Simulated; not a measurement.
According to r²SCAN (plane waves, PAW), B$_{2}$O$_{3}$ in the trigonal phase (P3_121; B on 6c, O on 6c, O on 3a) relaxes to a = 4.343 Å, c = 8.390 Å. B has 3 nearest neighbours from 1.36 Å (trigonal planar); O on 6c has 2 nearest neighbours from 1.37 Å (bent); O on 3a has 2 nearest neighbours from 1.36 Å (bent). Against the elements it lies at -2.52 eV/atom, with no fitted shifts.

The Kohn–Sham gap is 7.35 eV (indirect).

The first step of the workflow began from a Materials Project structure, measured or hypothetical; the Crystallography Open Database files this formula in space group No. 152, but the cells were not matched. Whether it is the stable phase at ambient conditions was not checked. The cell was relaxed with r²SCAN under the symmetry of its start; its stability against distortions is not shown here. The references are the lowest solids computed at this level, not always the standard phases (solids in place of the gases).

Potentials: the earlier of the program's two PAW sets. The files were generated under PBE; for other functionals the program regenerates the frozen cores, and for LDA and PBEsol the local potential too.
